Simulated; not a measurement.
An input:

Input:
```yaml
crystal:
  lattice:
    - [3.1556112452, 1.8218930019, 2.6901632768]
    - [-3.1556112452, 1.8218930019, 2.6901632768]
    - [0.0, -3.6437860038, 2.6901632768]
  atoms:
    - { symbol: Tl, position: [0.0130753416, 0.0130753416, 0.0130753416] }
    - { symbol: I, position: [0.502527528, 0.502527528, 0.502527528] }
    - { symbol: O, position: [0.9021033409, 0.4599818947, 0.4599818947] }
    - { symbol: O, position: [0.4599818947, 0.9021033409, 0.4599818947] }
    - { symbol: O, position: [0.4599818947, 0.4599818947, 0.9021033409] }
kpoints:
  mp_grid: { grid: [6, 6, 6] }
  band_path:
    path:
      - [[0.0, 0.0, 0.0], [0.5, 0.5, 0.5], [0.5275616976, 0.4724383024, 0.5]]  # Γ-T-H_2
      - [[0.5, -0.4724383024, 0.4724383024], [0.5, 0.0, 0.0], [0.0, 0.0, 0.0], [0.4862191512, -0.4862191512, 0.0]]  # H_0-L-Γ-S_0
      - [[0.5137808488, 0.0, 0.4862191512], [0.5, 0.0, 0.5], [0.0, 0.0, 0.0]]  # S_2-F-Γ
      - [VBM, CBM]
    npoints: 16
hamiltonian:
  xc: r2scan
  pseudopotentials: { kind: paw }
scf:
  n_extra_bands: 10
  convergence: { dr2_threshold: 0.0000000001 }
  occupations: { method: fixed }
checkpoint: { write: static.run }
output:
  forces: true
  stress: true
  eigenvalues: true
  cutoff_correction: 700 eV
  dos:
    e_range: [-15.0, 12.0]
    de: 0.05
    nscf_kmesh: { grid: [9, 9, 9] }
    projected: { site_lists: { cell: [I, O, Tl] } }
```

**Question.** How many symmetry operations and irreducible k-points will the run report?

**Answer.** 6 operations, 32 of 216 k-points.

**Question.** With a cutoff of 500 eV, how many plane waves at Γ?

**Answer.** 2373.

It took very roughly 110 core-seconds on shared server cores.

Space group R3m. The first step of the workflow began from a Materials Project structure, measured or hypothetical; the Crystallography Open Database copy checked does not list it. Its standing as an ambient phase is unchecked. Symmetry was held in the r²SCAN relaxation; its stability against distortions is not shown here. A salt of Tl⁺ and iodate ions, computed without a dispersion correction. Spin–orbit coupling is left out wherever it is not named.

Potentials: the later of the program's two PAW sets.

The program is a plane-wave DFT code.
